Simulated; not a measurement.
Data:

LiBeSb:
```xyz
6
Lattice="4.1614 0.0000 0.0000 -2.0807 3.6039 0.0000 0.0000 0.0000 6.7712" Properties=species:S:1:pos:R:3 pbc="T T T"
Li     0.0000     0.0000     4.4323
Li     0.0000     0.0000     1.0466
Be     2.0807     1.2013     3.4263
Be     0.0000     2.4026     0.0406
Sb     2.0807     1.2013     6.0226
Sb     0.0000     2.4026     2.6370
```

This is the r²SCAN-relaxed structure. Cartesian axes are those of the cell as given.

Task: All from plane-wave PAW r²SCAN, unless another level is named. Estimate the piezoelectric stress constants (proper, relaxed ions, C/m²).

Result: e31 = e32 = 0.31, e33 = -0.77.

Task: Give the highest zone-centre frequency (without LO–TO term).

Result: 56.7 meV.

Task: What about the elastic constants (relaxed ions, GPa)?

Result: C11 = 133, C12 = 30.6, C13 = 17.6, C33 = 127, C44 = 47.0.

Space group P6_3mc. The workflow started from a Materials Project entry (that database holds measured and hypothetical structures alike); the Crystallography Open Database files this formula in space group No. 186, but the cells were not matched. Its standing as an ambient phase is unchecked. The r²SCAN relaxation kept the symmetry of its start; of distortions, only those at the zone centre were tested. Scalar-relativistic: spin–orbit coupling is off unless named, which matters more the heavier the elements.

Potentials: the later of the program's two PAW sets.
